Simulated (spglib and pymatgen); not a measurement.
BeSe in F-43m

Space group F-43m (No. 216); a = 5.168 Å, b = 5.168 Å, c = 5.168 Å, α = 90.00°, β = 90.00°, γ = 90.00°

```tsv
atom	site	symmetry	x	y	z
Be	4a	-43m	0.0000	0.0000	0.0000
Se	4c	-43m	0.2500	0.2500	0.2500
```

All Be atoms are moved by 0.15 Å along [110], the rest is kept.

### Question
Which space group has the crystal after this change?

### Answer
Monoclinic, point group m (order 2, from 24), Pearson symbol mS4. (No energy is implied.) Sites in one of the equivalent settings:

Space group Cm (No. 8); a = 6.3294 Å, b = c = 3.6543 Å, α = γ = 90.00°, β = 125.26°

```tsv
atom	site	symmetry	x	y	z
Be	2a	m	0.0000	0.0000	0.9590
Se	2a	m	0.7500	0.5000	0.7500
```

Coordinates from mp-1541 of the Materials Project (computed, not measured). (spglib and pymatgen; tolerance 0.01 Å.)
